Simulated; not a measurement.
WN in space group P-6m2 (No. 187; N on 1a, W on 1d) is relaxed with PBEsol (plane waves, PAW). What lattice parameters of the conventional cell result?

a = 2.840 Å, c = 2.879 Å.

Is it a metal or does it have a gap at this level?

No gap at this level.

The workflow started from an entry of the Crystallography Open Database (COD), which files this formula under 2 space groups. Its standing as an ambient phase is unchecked. The PBEsol relaxation kept the symmetry of its start; whether a distortion lowers the energy is not shown. The run is not spin-polarised. With an odd number of electrons in the cell and no spin polarisation, the count alone makes it a metal. Scalar-relativistic: spin–orbit coupling is off unless named, which matters more the heavier the elements.

Potentials: the later of the program's two PAW sets.
